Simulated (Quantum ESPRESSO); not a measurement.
**SrCaS$_{2}$: field gradients at the nuclei**

```
CaSrS2
1.0
    4.17407     0.00000     0.00000
    0.00000     4.17407     0.00000
    0.00000     0.00000     5.90090
Sr Ca S
1 1 2
Direct
  0.00000   0.00000   0.00000
  0.50000   0.50000   0.50000
  0.00000   0.00000   0.50000
  0.50000   0.50000   0.00000
```
Geometry: a computed entry of the Materials Project; it was not checked against measured cells. It is SrCaS2 in P4/mmm; whether this form has been observed was not checked. Stability against distortions was not tested.

Principal values are ordered |Vxx| ≤ |Vyy| ≤ |Vzz|, η = (Vxx − Vyy)/Vzz, and C_Q = eQVzz/h is given by its size. Cores are frozen. Against all-electron runs on small test molecules, this scheme's |Vzz| missed by −3 % on S. Static lattice: thermal averaging is not included.

Quadrupole moments taken as inputs (sizes, barn, from the tables of PySCF and pymatgen): ⁸⁷Sr 0.305, ⁴³Ca 0.0408, ³³S 0.0678.

### Question
What do the calculations give at each independent site (field gradients by a PBE PAW density (pw.x of a modified build of Quantum ESPRESSO, JTH datasets) with the all-electron reconstruction of Petrilli and co-workers, 20 Ha, k-mesh 6×6×4 through Γ)?

### Answer
```json
[
 {"site": "Sr (atom 1)", "site symmetry": "4/mmm", "Vzz (10²¹ V/m²)": "under 0.2", "η_Q": "–", "∣C_Q∣ (MHz)": "under 1.4 (⁸⁷Sr)"},
 {"site": "Ca (atom 2)", "site symmetry": "4/mmm", "Vzz (10²¹ V/m²)": "under 0.2", "η_Q": "–", "∣C_Q∣ (MHz)": "under 0.19 (⁴³Ca)"},
 {"site": "S1 (atom 3)", "site symmetry": "4/mmm", "Vzz (10²¹ V/m²)": "-2.55", "η_Q": "0.00", "∣C_Q∣ (MHz)": "4.19 (³³S)"},
 {"site": "S2 (atom 4)", "site symmetry": "4/mmm", "Vzz (10²¹ V/m²)": "2.54", "η_Q": "0.00", "∣C_Q∣ (MHz)": "4.17 (³³S)"}
]
```
